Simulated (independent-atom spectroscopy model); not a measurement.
Model calculation of the refractive index n = 1 − δ + i β from Henke atomic scattering factors, independent atoms; the tables cover 30 eV to 30 keV.

The intended calculation: CeMg₂Cu₉, density 7.109 g/cm³, photon energy 1486.7 eV.

**Question.** This was typed. What does the program do?

```yaml
formula: CeMg2Cu9
density: 7.109   # g/cm3
photon_energy: 1.4867   # eV
```

**Answer.** It refuses the input: photon energy outside the tables. The energy was typed in keV where eV is read. The sound input gives δ = 5.498e-04 and β = 2.208e-04.
